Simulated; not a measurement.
Input:

Bi:
```
Bi
1.0
    0.00000     3.58291     3.58291
    3.58291     0.00000     3.58291
    3.58291     3.58291     0.00000
Bi
2
Cartesian
  0.00000   0.00000   0.00000
  1.79146   1.79146   1.79146
```

This is the PBEsol-relaxed structure.

Task: All from PBEsol (plane waves, PAW), unless another level is named. Predict the bulk modulus (Birch–Murnaghan fit).

Result: 32.5 GPa.

Task: What about the highest zone-centre frequency?

Result: 105 cm⁻¹.

Space group Fd-3m (diamond). The start of the workflow was typed in or built on a structure type; neither database checked (COD, Materials Project) lists it. It is not the phase usual at ambient conditions (space group No. 166). Symmetry was held in the PBEsol relaxation. At this level the phase is mechanically unstable. As this level gives no gap, phonon frequencies hold no LO–TO term and depend on the k-mesh and smearing (Fermi–Dirac, 0.1 eV here). Spin–orbit coupling is left out wherever it is not named.

Potentials: the earlier of the program's two PAW sets. The files were generated under PBE; for other functionals the program regenerates the frozen cores, and for LDA and PBEsol the local potential too.
